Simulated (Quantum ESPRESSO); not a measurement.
## Band energies of PdCl2

```
CELL_PARAMETERS angstrom
      3.69807     0.00000     0.10626
      0.00000     3.39813     0.00000
     -0.31399     0.00000    10.92711
ATOMIC_POSITIONS crystal
  Cl 0.35422 0.50000 0.36416
  Cl 0.64578 0.50000 0.63584
  Cl 0.14578 0.00000 0.86416
  Cl 0.85422 0.00000 0.13584
  Pd 0.00000 0.50000 0.00000
  Pd 0.50000 0.00000 0.50000
```

PBEsol (Quantum ESPRESSO, PseudoDojo norm-conserving, 82 Ry, scalar-relativistic); path ΓXSYΓZURTZ,YT,UX,SR; energies in eV from the valence-band maximum.

```csv
k (1/Å),point,band 28,band 29,band 30,band 31,band 32,band 33,band 34,band 35
0.00,Γ,-1.32,-1.27,-1.12,-0.24,0.00,1.20,1.61,4.29
0.46,,-1.02,-0.72,-0.67,-0.60,-0.53,0.59,1.20,5.79
0.92,X,-1.62,-0.98,-0.98,-0.19,-0.19,1.38,1.38,5.65
1.14,,-1.62,-0.93,-0.93,-0.22,-0.22,1.37,1.37,5.67
1.56,,-1.62,-0.43,-0.43,-0.24,-0.24,1.33,1.33,4.80
1.77,S,-1.61,-0.41,-0.41,-0.09,-0.09,1.33,1.33,4.43
2.14,,-1.00,-0.72,-0.72,-0.22,-0.22,0.97,0.97,5.05
2.51,,-1.37,-0.39,-0.39,-0.18,-0.18,1.24,1.24,5.57
2.70,Y,-1.50,-0.31,-0.31,-0.13,-0.13,1.44,1.44,5.51
3.04,,-1.43,-0.61,-0.46,-0.25,-0.18,1.31,1.55,5.45
3.38,,-1.33,-1.08,-1.02,-0.25,-0.04,1.21,1.60,4.46
3.55,Γ,-1.32,-1.27,-1.12,-0.24,0.00,1.20,1.61,4.29
3.55,Z,-1.32,-1.19,-1.19,-0.11,-0.11,1.41,1.41,4.93
3.73,,-1.20,-1.11,-1.11,-0.19,-0.19,1.16,1.16,5.22
4.10,,-1.17,-0.81,-0.81,-0.47,-0.47,0.96,0.96,5.96
4.47,U,-1.62,-1.00,-1.00,-0.19,-0.19,1.38,1.38,5.78
4.64,,-1.62,-0.97,-0.97,-0.21,-0.21,1.37,1.37,5.74
4.98,,-1.64,-0.57,-0.57,-0.29,-0.29,1.34,1.34,5.23
5.32,R,-1.61,-0.34,-0.34,-0.13,-0.13,1.29,1.29,4.54
5.48,,-1.47,-0.45,-0.45,-0.15,-0.15,1.22,1.22,4.65
5.78,,-0.99,-0.74,-0.74,-0.24,-0.24,0.90,0.90,5.33
6.25,T,-1.50,-0.42,-0.42,-0.07,-0.07,1.44,1.44,5.60
6.53,,-1.45,-0.51,-0.51,-0.19,-0.19,1.43,1.43,5.52
6.95,,-1.33,-1.09,-1.09,-0.13,-0.13,1.41,1.41,5.01
7.09,Z,-1.32,-1.19,-1.19,-0.11,-0.11,1.41,1.41,4.93
7.09,Y,-1.50,-0.31,-0.31,-0.13,-0.13,1.44,1.44,5.51
7.38,T,-1.50,-0.42,-0.42,-0.07,-0.07,1.44,1.44,5.60
7.38,U,-1.62,-1.00,-1.00,-0.19,-0.19,1.38,1.38,5.78
7.67,X,-1.62,-0.98,-0.98,-0.19,-0.19,1.38,1.38,5.65
7.67,S,-1.61,-0.41,-0.41,-0.09,-0.09,1.33,1.33,4.43
7.96,R,-1.61,-0.34,-0.34,-0.13,-0.13,1.29,1.29,4.54
```

The PBEsol gap is indirect, 0.59 eV, from Γ to 50 % of the way from Γ to X; the smallest direct gap is 1.12 eV.

Spin-orbit splittings are left out.

Geometry relaxed with PBE+D3(BJ).

Letters of k points follow the standard setting of the lattice, whose axes may be ordered differently from the printed cell.
